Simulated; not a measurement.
A run. Input:

Input:
```yaml
crystal:
  lattice:
    - [2.660136, 0.0, 0.0]
    - [0.0, 4.60749, 0.0]
    - [0.0, 0.0, 26.0]
  periodic: [true, true, false]
  atoms:
    - { symbol: Au, position: [0.0, 0.0, 0.5] }
    - { symbol: Ir, position: [0.5, 0.5, 0.5] }
kpoints:
  mp_grid: { grid: [14, 8, 1] }
basis: { xc_grid: 2 }
hamiltonian:
  xc: pbe
  pseudopotentials: { kind: paw }
scf:
  occupations: { method: gaussian, width: 0.1 }
relax:
  f_tol: 0.02
  max_steps: 150
  cell: {}
output:
  eigenvalues: true
```

Output (shortened):

```
Pseudopotential: Au, paw, valence charge 19
Pseudopotential: Ir, paw, valence charge 17
Functional definition: PBE
Crystal: 2 atoms, lattice volume = 318.670 Å³
Basis set: ecut = 420 eV, 6269 PW (Γ), exchange–correlation on 36×64×360 points (8 copies of the dense FFT grid, shifted against one another)
Bands: 22, of which v1, the nominal top of the filled ones, is band 18 counted from 1 (17 counted from 0)
Symmetry: 8 space group operations
Space group: Pmmm (ITA 47), of the structure as read, at distance tolerance 6.8e-5 Å
k-points: 40 of 112
SCF iter   1: F=—  HF=-25082.040285 eV  |F-HF|=—  |Δ(HF+E_count)|=         —  Δρ=3.82e-3  dr2=2.63e-2  ethr=1.77e-3  ⟨swp⟩=13.7  Hψ=7164  notcnv=0
preconditioner: auto → LDOS
SCF iter   2: F=—  HF=-25082.045542 eV  |F-HF|=—  |Δ(HF+E_count)|=   5.26e-3  Δρ=3.53e-3  dr2=2.21e-2  ethr=7.31e-5  ⟨swp⟩=3.4  Hψ=2566  notcnv=0  defer=5
SCF iter   3: F=—  HF=-25082.039219 eV  |F-HF|=—  |Δ(HF+E_count)|=   6.32e-3  Δρ=5.17e-4  dr2=9.46e-4  ethr=6.15e-5  ⟨swp⟩=3.8  Hψ=1918  notcnv=0  defer=5
SCF iter   4: F=—  HF=-25082.039144 eV  |F-HF|=—  |Δ(HF+E_count)|=   7.49e-5  Δρ=1.97e-4  dr2=1.03e-4  ethr=2.63e-6  ⟨swp⟩=3.6  Hψ=1902  notcnv=0  defer=5
SCF iter   5: F=—  HF=-25082.039148 eV  |F-HF|=—  |Δ(HF+E_count)|=   3.78e-6  Δρ=7.74e-5  dr2=1.54e-5  ethr=2.86e-7  ⟨swp⟩=3.5  Hψ=1938  notcnv=0  defer=5
SCF iter   6: F=—  HF=-25082.039154 eV  |F-HF|=—  |Δ(HF+E_count)|=   5.87e-6  Δρ=2.71e-5  dr2=4.11e-6  ethr=4.29e-8  ⟨swp⟩=2.8  Hψ=1566  notcnv=0  defer=5
SCF iter   7: F=—  HF=-25082.039158 eV  |F-HF|=—  |Δ(HF+E_count)|=   4.29e-6  Δρ=8.94e-6  dr2=5.04e-7  ethr=1.14e-8  ⟨swp⟩=2.9  Hψ=1447  notcnv=0  defer=5
SCF iter   8: F=-25082.039159 eV  HF=-25082.039159 eV  |F-HF|=1.87e-7  |Δ(HF+E_count)|=   8.68e-7  Δρ=1.94e-6  dr2=9.09e-9  ethr=2.78e-10  ⟨swp⟩=16.6  Hψ=5895  notcnv=0
SCF 1 converged in 8 iterations: F = -25082.039159 eV  dr2 = 9.09e-9
relax step   1: F+E_penalty+E_count = -25082.03915916 eV  Δ(F+E_penalty+E_count) = +0.000e0 eV  max|allowed force component| = 0.0 eV/Å  Δτ_max = 0.0000 Å  P = -1.796 N/m  Ω = 318.670 Å³  fix = [c, alpha, beta]  reactions: c +0.000 N/m  (8 SCF iters, dr2 …
Crystal: 2 atoms, lattice volume = 310.065 Å³
Basis set: ecut = 420 eV, 6041 PW (Γ), exchange–correlation on 36×64×360 points (8 copies of the dense FFT grid, shifted against one another)
iter 1 solved again at ethr=3.10e-5 eV; its pass at ethr=3.10e-3 eV (dr2=1.11e-2 eV) is discarded
SCF iter   1: F=—  HF=-25082.122259 eV  |F-HF|=—  |Δ(HF+E_count)|=         —  Δρ=2.59e-3  dr2=1.08e-2  ethr=3.10e-5  ⟨swp⟩=3.4  Hψ=6860  notcnv=0
preconditioner: auto → LDOS
SCF iter   2: F=—  HF=-25082.121029 eV  |F-HF|=—  |Δ(HF+E_count)|=   1.23e-3  Δρ=1.43e-3  dr2=3.23e-3  ethr=2.99e-5  ⟨swp⟩=3.4  Hψ=1839  notcnv=0
SCF iter   3: F=—  HF=-25082.120270 eV  |F-HF|=—  |Δ(HF+E_count)|=   7.59e-4  Δρ=4.43e-4  dr2=7.42e-4  ethr=8.97e-6  ⟨swp⟩=3.1  Hψ=1788  notcnv=0
SCF iter   4: F=—  HF=-25082.120216 eV  |F-HF|=—  |Δ(HF+E_count)|=   5.37e-5  Δρ=1.74e-4  dr2=1.31e-4  ethr=2.06e-6  ⟨swp⟩=2.0  Hψ=1170  notcnv=0
SCF iter   5: F=—  HF=-25082.120236 eV  |F-HF|=—  |Δ(HF+E_count)|=   1.99e-5  Δρ=9.14e-5  dr2=1.57e-5  ethr=3.64e-7  ⟨swp⟩=3.3  Hψ=1727  notcnv=0
SCF iter   6: F=—  HF=-25082.120240 eV  |F-HF|=—  |Δ(HF+E_count)|=   4.12e-6  Δρ=1.57e-5  dr2=8.54e-7  ethr=4.36e-8  ⟨swp⟩=3.0  Hψ=1683  notcnv=0
SCF iter   7: F=-25082.120242 eV  HF=-25082.120242 eV  |F-HF|=3.96e-7  |Δ(HF+E_count)|=   2.00e-6  Δρ=6.20e-6  dr2=8.78e-8  ethr=5.56e-10  ⟨swp⟩=15.3  Hψ=5925  notcnv=0
SCF 2 converged in 7 iterations: F = -25082.120242 eV  dr2 = 8.78e-8
relax step   2: F+E_penalty+E_count = -25082.12024226 eV  Δ(F+E_penalty+E_count) = -8.108e-2 eV  max|allowed force component| = 0.0 eV/Å  Δτ_max = 0.0000 Å  P = +1.218 N/m  Ω = 310.065 Å³  energy of the carried Pulay correction = +6.293e-4 eV  fix = [c, …
Crystal: 2 atoms, lattice volume = 314.319 Å³
Basis set: ecut = 420 eV, 6097 PW (Γ), exchange–correlation on 36×64×360 points (8 copies of the dense FFT grid, shifted against one another)
iter 1 solved again at ethr=6.13e-5 eV; its pass at ethr=3.10e-3 eV (dr2=2.21e-2 eV) is discarded
SCF iter   1: F=—  HF=-25082.131474 eV  |F-HF|=—  |Δ(HF+E_count)|=         —  Δρ=2.18e-3  dr2=2.22e-2  ethr=6.13e-5  ⟨swp⟩=2.7  Hψ=5466  notcnv=0
preconditioner: auto → LDOS
SCF iter   2: F=—  HF=-25082.128101 eV  |F-HF|=—  |Δ(HF+E_count)|=   3.37e-3  Δρ=1.19e-3  dr2=2.82e-3  ethr=6.13e-5  ⟨swp⟩=2.7  Hψ=1288  notcnv=0
SCF iter   3: F=—  HF=-25082.128258 eV  |F-HF|=—  |Δ(HF+E_count)|=   1.57e-4  Δρ=5.97e-4  dr2=1.49e-3  ethr=7.84e-6  ⟨swp⟩=3.0  Hψ=1727  notcnv=0
SCF iter   4: F=—  HF=-25082.128163 eV  |F-HF|=—  |Δ(HF+E_count)|=   9.52e-5  Δρ=1.81e-4  dr2=2.01e-4  ethr=4.15e-6  ⟨swp⟩=2.0  Hψ=1085  notcnv=0
SCF iter   5: F=—  HF=-25082.128159 eV  |F-HF|=—  |Δ(HF+E_count)|=   4.11e-6  Δρ=4.82e-5  dr2=4.30e-6  ethr=5.58e-7  ⟨swp⟩=3.0  Hψ=1579  notcnv=0
SCF iter   6: F=—  HF=-25082.128165 eV  |F-HF|=—  |Δ(HF+E_count)|=   5.71e-6  Δρ=1.48e-5  dr2=7.75e-7  ethr=1.19e-8  ⟨swp⟩=3.5  Hψ=1920  notcnv=0
SCF iter   7: F=—  HF=-25082.128166 eV  |F-HF|=—  |Δ(HF+E_count)|=   1.72e-6  Δρ=8.74e-6  dr2=2.27e-7  ethr=5.56e-10  ⟨swp⟩=14.7  Hψ=5831  notcnv=0
SCF iter   8: F=-25082.128166 eV  HF=-25082.128166 eV  |F-HF|=4.55e-8  |Δ(HF+E_count)|=   4.32e-8  Δρ=4.25e-6  dr2=7.45e-8  ethr=5.56e-10  ⟨swp⟩=7.7  Hψ=3823  notcnv=0
SCF 3 converged in 8 iterations: F = -25082.128166 eV  dr2 = 7.45e-8
relax step   3: F+E_penalty+E_count = -25082.12816632 eV  Δ(F+E_penalty+E_count) = -7.924e-3 eV  max|allowed force component| = 0.0 eV/Å  Δτ_max = 0.0000 Å  P = -0.082 N/m  Ω = 314.319 Å³  energy of the carried Pulay correction = +3.895e-4 eV  fix = [c, …
Crystal: 2 atoms, lattice volume = 314.051 Å³
Basis set: ecut = 420 eV, 6109 PW (Γ), exchange–correlation on 36×64×360 points (8 copies of the dense FFT grid, shifted against one another)
iter 1 solved again at ethr=1.02e-6 eV; its pass at ethr=3.10e-3 eV (dr2=3.67e-4 eV) is discarded
SCF iter   1: F=—  HF=-25082.128367 eV  |F-HF|=—  |Δ(HF+E_count)|=         —  Δρ=2.86e-4  dr2=3.23e-4  ethr=1.02e-6  ⟨swp⟩=3.7  Hψ=5151  notcnv=0
preconditioner: auto → LDOS
SCF iter   2: F=—  HF=-25082.128320 eV  |F-HF|=—  |Δ(HF+E_count)|=   4.69e-5  Δρ=1.74e-4  dr2=7.31e-5  ethr=8.98e-7  ⟨swp⟩=2.2  Hψ=1272  notcnv=0
SCF iter   3: F=—  HF=-25082.128318 eV  |F-HF|=—  |Δ(HF+E_count)|=   1.36e-6  Δρ=8.41e-5  dr2=2.64e-5  ethr=2.03e-7  ⟨swp⟩=3.1  Hψ=1568  notcnv=0
SCF iter   4: F=—  HF=-25082.128325 eV  |F-HF|=—  |Δ(HF+E_count)|=   6.88e-6  Δρ=3.84e-5  dr2=7.74e-6  ethr=7.33e-8  ⟨swp⟩=1.8  Hψ=1106  notcnv=0
SCF iter   5: F=—  HF=-25082.128325 eV  |F-HF|=—  |Δ(HF+E_count)|=   2.37e-7  Δρ=8.61e-6  dr2=2.82e-7  ethr=2.15e-8  ⟨swp⟩=2.5  Hψ=1354  notcnv=0
SCF iter   6: F=-25082.128326 eV  HF=-25082.128326 eV  |F-HF|=1.29e-7  |Δ(HF+E_count)|=   4.91e-7  Δρ=1.68e-6  dr2=7.51e-9  ethr=2.72e-10  ⟨swp⟩=13.0  Hψ=5636  notcnv=0
SCF 4 converged in 6 iterations: F = -25082.128326 eV  dr2 = 7.51e-9
relax step   4: F+E_penalty+E_count = -25082.12832605 eV  Δ(F+E_penalty+E_count) = -1.597e-4 eV  max|allowed force component| = 0.0 eV/Å  Δτ_max = 0.0000 Å  P = -0.028 N/m  Ω = 314.051 Å³  energy of the carried Pulay correction = +4.015e-4 eV  fix = [c, …
Crystal: 2 atoms, lattice volume = 314.051 Å³
iter 1 solved again at ethr=1.09e-6 eV; its pass at ethr=3.10e-3 eV (dr2=3.93e-4 eV) is discarded
SCF iter   1: F=—  HF=-25082.126286 eV  |F-HF|=—  |Δ(HF+E_count)|=         —  Δρ=8.57e-5  dr2=2.07e-6  ethr=1.09e-6  ⟨swp⟩=5.5  Hψ=10790  notcnv=0
preconditioner: auto → LDOS
SCF iter   2: F=—  HF=-25082.127711 eV  |F-HF|=—  |Δ(HF+E_count)|=   1.42e-3  Δρ=2.11e-5  dr2=6.21e-7  ethr=5.75e-9  ⟨swp⟩=4.7  Hψ=2733  notcnv=0
SCF iter   3: F=—  HF=-25082.127702 eV  |F-HF|=—  |Δ(HF+E_count)|=   9.24e-6  Δρ=6.75e-6  dr2=7.52e-8  ethr=1.72e-9  ⟨swp⟩=3.1  Hψ=1874  notcnv=0
SCF iter   4: F=—  HF=-25082.127710 eV  |F-HF|=—  |Δ(HF+E_count)|=   7.97e-6  Δρ=1.01e-6  dr2=1.26e-9  ethr=2.09e-10  ⟨swp⟩=3.9  Hψ=2080  notcnv=0
SCF iter   5: F=—  HF=-25082.127711 eV  |F-HF|=—  |Δ(HF+E_count)|=   1.11e-6  Δρ=3.12e-7  dr2=5.31e-10  ethr=3.51e-12  ⟨swp⟩=3.9  Hψ=2275  notcnv=0
SCF iter   6: F=—  HF=-25082.127711 eV  |F-HF|=—  |Δ(HF+E_count)|=   2.97e-8  Δρ=1.59e-7  dr2=1.07e-10  ethr=1.47e-12  ⟨swp⟩=2.4  Hψ=1287  notcnv=0
SCF iter   7: F=-25082.127711 eV  HF=-25082.127711 eV  |F-HF|=7.84e-9  |Δ(HF+E_count)|=   9.37e-9  Δρ=6.17e-8  dr2=1.30e-11  ethr=1.00e-12  ⟨swp⟩=15.0  Hψ=7634  notcnv=0
SCF 5 converged in 7 iterations: F = -25082.127711 eV  dr2 = 1.30e-11
relax step   5: F+E_penalty+E_count = -25082.12771081 eV  Δ(F+E_penalty+E_count) = +6.152e-4 eV  max|allowed force component| = 0.0 eV/Å  Δτ_max = 0.0000 Å  P = -0.025 N/m  Ω = 314.051 Å³  fix = [c, alpha, beta]  reactions: c +0.000 N/m  stress off target by …
basis re-selected at this cell: Δ(F+E_penalty+E_count) = +6.152e-4 eV, ΔP = +0.002 N/m vs the last step
the relaxation is at rest under the 8 symmetry operations that the run kept from its start: a minimum is not shown …
SCF converged after 7 iterations
Free energy (F): -25082.127711 eV
Harris-Foulkes:  -25082.127711 eV  (|F-HF|=7.84e-9)
Internal energy: -25082.104135 eV  (E = F + TS)
E sigma→0 (E₀):  -25082.115923 eV
Entropy (-TS):   -0.023576 eV (-11.788 meV/atom)
Fermi energy:    -5.990420 eV
--- Per-component energies (eV) ---
  E_band       = -1297.266634
  E_kinetic    = 1223.952395
  E_local      = -60758.514012  (includes V_loc(G=0)·N_el)
  E_nonlocal   = 147.100617
  E_hartree    = 29627.241763
  E_xc         = -493.149570
  E_vxc        = -571.283491  (∫ρ·V_xc dr)
  E_paw        = -18929.614512  (= ΣΔE_a)
  E_vpaw       = -593.007252  (= ΣTr[D̂ρ^β])
  E_aug_tail   = 0.001486  (compensation charges beyond the density's cutoff)
  E_ewald      = 24100.877698
  E_smearing   = -0.023576  (= −TS)
  E_closure    =  0.000000  (closes the sum)
  Σ components = -25082.127711   (vs F -25082.127711, Δ=0.00e0)
  [band-id]    e_kinetic+e_local+e_nonlocal+2·e_hartree+e_vxc+e_vpaw+e_augmentation_tail = -1297.266731   (vs E_band -1297.266634, Δ=-9.71e-5)
--- Forces (eV/Å), atoms counted from 1 ---
  atom   1  Au     0.00000000     0.00000000     0.00000000
  atom   2  Ir     0.00000000     0.00000000     0.00000000
  max |Σ_I F_I| component: 0.00e0 eV/Å
--- 2D stress c σ (N/m, compression-positive) ---
       -0.030797       0.000000       0.000000
        0.000000      -0.020082       0.000000
        0.000000       0.000000       0.000000
  P = ½ c Tr σ = -0.0254 N/m
--- Band table (eV; the first three rows and the last of 40) ---
  k-point 0: bands = ["-111.0421", "-97.4559", "-62.6668", "-62.4322", "-62.1064", "-54.3892", "-54.3336", "-53.8758", "-13.9440", "-12.8399", "-10.3104", "-9.8992", "-9.0794", "-9.0299", "-7.6527", "-6.8138", "-5.9920", "-5.0083", "-4.6510", "-4.5897", "-3.9166", "-0.2984"]
  k-point 1: bands = ["-111.0421", "-97.4559", "-62.6660", "-62.4322", "-62.1063", "-54.3893", "-54.3355", "-53.8758", "-13.7989", "-12.7850", "-10.2442", "-9.9564", "-9.0513", "-8.9494", "-7.6488", "-6.8584", "-6.3954", "-5.0146", "-4.8615", "-4.7430", "-4.2158", "-0.1991"]
  k-point 2: bands = ["-111.0421", "-97.4559", "-62.6641", "-62.4321", "-62.1063", "-54.3895", "-54.3401", "-53.8759", "-13.4247", "-12.6032", "-10.0955", "-10.0605", "-8.9787", "-8.7316", "-7.6393", "-7.0607", "-6.9798", "-6.5202", "-5.1306", "-5.0300", "-3.4284", "0.0988"]
  k-point 39: bands = ["-111.0168", "-97.4038", "-62.8879", "-62.6187", "-62.0631", "-55.1527", "-54.2576", "-53.7959", "-12.6749", "-12.3212", "-10.7906", "-10.0148", "-8.0893", "-7.7067", "-6.0730", "-5.9044", "-5.6054", "-4.0990", "-3.4169", "-3.0526", "1.1525", "2.4871"]
--- Relaxed structure (4 steps of the walk, 4 accepted, 1 SCFs on fresh bases) ---
  F+E_penalty+E_count = -25082.12771081 eV   max|allowed force component| = 0.0 eV/Å   (the final SCF, on the basis selected at the relaxed cell)
  cell:  # Å, volume = 314.0509 Å³
    - [2.5522299016040924, 0.0, 0.0]
    - [0.0, 4.73267739353578, 0.0]
    - [0.0, 0.0, 26.0]
  atoms:
    - { symbol: Au, position: [0.0, 0.0, 0.5] }
    - { symbol: Ir, position: [0.5, 0.5, 0.5] }
```

Cost: very roughly 100 core-seconds on shared cores.

The layer was typed in or built on a layer type; whether it exists free-standing was not checked. It is flat by the symmetry kept. Symmetry was held in the PBE relaxation; its stability against distortions is not shown here. No spin polarisation was allowed. Spin–orbit coupling is left out wherever it is not named.

Potentials: the later of the program's two PAW sets.

The program is a plane-wave DFT code.
